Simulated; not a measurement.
AlP:
```yaml
crystal:
  lattice:
    - [0.00000, 2.73920, 2.73920]
    - [2.73920, 0.00000, 2.73920]
    - [2.73920, 2.73920, 0.00000]
  atoms:
    - { symbol: Al, position: [0.00000, 0.00000, 0.00000] }
    - { symbol: P, position: [0.25000, 0.25000, 0.25000] }
```

Relaxed with r²SCAN.

Q: Map the electron localisation function on the plane through (0.000, 0.000, 0.000) spanned by u = [1, 0, 0] and v = [-1, 1, 1] in lattice vectors, from r²SCAN in a plane-wave PAW code.

A: x is the fraction of u, y of v (the angle between them is 90°; rows are the nearest grid lines); atoms in the plane: Al at (0.00, 0.00), P at (0.50, 0.25).
```
|72015777777777751027|
|10002455555555420001|
|00001233222233210000|
|22222110000001122222|
|33321100000000112333|
|33221100000000112233|
|22111000000000011122|
|11100000000000000111|
|00000000000000000000|
|00000000111100000000|
|00000012333321000000|
|00000124566542100000|
|00001346777764310000|
|00013467888876431000|
|00124677888877642100|
|01356776422467765310|
|12467874000047876421|
|23578873000037887532|
|34789996000069998743|
|35799998400489999753|
|24899999855899999842|
|00389999988999998300|
|10058998888889985001|
|72015777777777751027|
```
Scale: ten equal steps from -0.005 (start of '0') to 0.943 (end of '9'), in the order '0123456789'; x runs from 0.000 to 1.00, y from 0.000 (bottom) to 1.00 (top).

The density is the valence pseudo-density with augmentation charge, so density and ELF within about 1 Å of a nucleus are not all-electron values.

Space group F-43m (zinc blende). Symmetry was held in the r²SCAN relaxation; phonons on a q-mesh show no instability.

Potentials: the earlier of the program's two PAW sets.
